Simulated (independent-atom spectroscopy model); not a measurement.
X-ray reflectivity of LiF / Si

Calculated: specular X-ray reflectivity by Parratt recursion with Névot-Croce roughness and Henke factors; no beam divergence or background; θ is the grazing angle of incidence, not 2θ. Photon energy 6930.3 eV; layers from the top.

| layer | density (g/cm³) | thickness (nm) | roughness of its top (nm) |
| --- | --- | --- | --- |
| LiF | 2.4 | 1.99 | 0.66 |
| Si | 2.33 | substrate | 0.29 |

| θ (°) | log₁₀ R |
| --- | --- |
| 0.1 | -0.01 |
| 0.15 | -0.01 |
| 0.2 | -0.02 |
| 0.25 | -0.08 |
| 0.3 | -0.96 |
| 0.35 | -1.43 |
| 0.4 | -1.77 |
| 0.45 | -2.04 |
| 0.5 | -2.28 |
| 0.55 | -2.49 |
| 0.6 | -2.68 |
| 0.65 | -2.86 |
| 0.7 | -3.02 |
| 0.75 | -3.18 |
| 0.8 | -3.33 |
| 0.85 | -3.47 |
| 0.9 | -3.61 |
| 0.95 | -3.74 |
| 1 | -3.87 |
| 1.05 | -4.00 |
| 1.1 | -4.12 |
| 1.15 | -4.24 |
| 1.2 | -4.36 |
| 1.25 | -4.48 |
| 1.3 | -4.59 |
| 1.35 | -4.71 |
| 1.4 | -4.82 |
| 1.45 | -4.92 |
| 1.5 | -5.03 |
| 1.55 | -5.13 |
| 1.6 | -5.24 |
| 1.65 | -5.33 |
| 1.7 | -5.43 |
| 1.75 | -5.52 |
| 1.8 | -5.61 |
| 1.85 | -5.70 |
| 1.9 | -5.79 |
| 1.95 | -5.87 |
| 2 | -5.95 |
| 2.05 | -6.03 |

The reflectivity stays below one half from 0.3° on. Away from its ends the grid shows no minima deeper than 0.02 in log₁₀ R, and log₁₀ R is -6.0 at 2.05°.
